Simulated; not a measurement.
# Frozen-phonon scan for ZrN (rock salt)

Starting cell, ZrN (rock salt):

```
CELL_PARAMETERS angstrom
      0.00000     4.59522     4.59522
      2.29761     2.29761     4.59522
      2.29761     2.29761     0.00000
ATOMIC_POSITIONS crystal
  N  0.00000 0.00000 0.00000
  N  0.50000 0.00000 0.00000
  Zr 0.00000 0.50000 0.50000
  Zr 0.50000 0.50000 0.50000
```

The atoms are displaced by Q × the pattern below (from a DFPT mode at X = (0.5, 0.5, 0.0), largest move 1; Q in Å), at fixed cell. (q is in reciprocal vectors of the primitive cell; the cell shown is doubled to hold the pattern.)

```
atom      x      y       z
----  -----  -----  ------
N1    0.000  0.000   1.000
N2    0.000  0.000  -1.000
Zr3   0.000  0.000  -0.059
Zr4   0.000  0.000   0.059
```

Computed with PBE (plane waves to 420 eV, PAW, scalar-relativistic). k mesh 17×17×17 (Γ-centred), Fermi-Dirac smearing 0.05 eV. The energy includes the smearing's −TS. Compression counts positive. With partly filled bands, energies and forces of such displacements shift with the k mesh and the smearing. The PAW data are the program's earlier set. ZrN is run without spin polarisation. ZrN was relaxed with its symmetry unable to fall. The zero of ΔE is the undisplaced structure.

```
Q (Å)   ΔE (eV/cell)  P (GPa)  −dE/dQ from forces (eV/Å)
------  ------------  -------  -------------------------
-0.180         0.350      3.8                      3.948
-0.150         0.242      2.6                      3.273
-0.120         0.154      1.7                      2.596
-0.090         0.086      0.9                      1.928
-0.060         0.038      0.4                      1.278
-0.030         0.010      0.1                      0.636
0.000          0.000      0.0                      0.000
0.030          0.010      0.1                     -0.636
0.060          0.038      0.4                     -1.278
0.090          0.086      0.9                     -1.928
0.120          0.154      1.7                     -2.596
0.150          0.242      2.6                     -3.273
0.180          0.350      3.8                     -3.948
```

Derived quantities:

```
Property                                                                                                              Value
-----------------------------------------------------------  --------------------------------------------------------------
Energy at Q = 0.180 Å                                                                                          350 meV/cell
Space group of the distorted cell                                                      P4/nmm (No. 129), lowered from Fm-3m
Symmetry of the curve                                                                         even: the same for both signs
Shape of the curve                                           a single well with its minimum at or next to zero displacement
Harmonic wavenumber from the curvature (finite differences)                                                        448 cm⁻¹
Wavenumber by perturbation theory (DFPT, on another k mesh)                                                        447 cm⁻¹
```

(A displaced cell: forces are minus the slopes of the energy, force constants its curvatures, and phonons follow from these.)
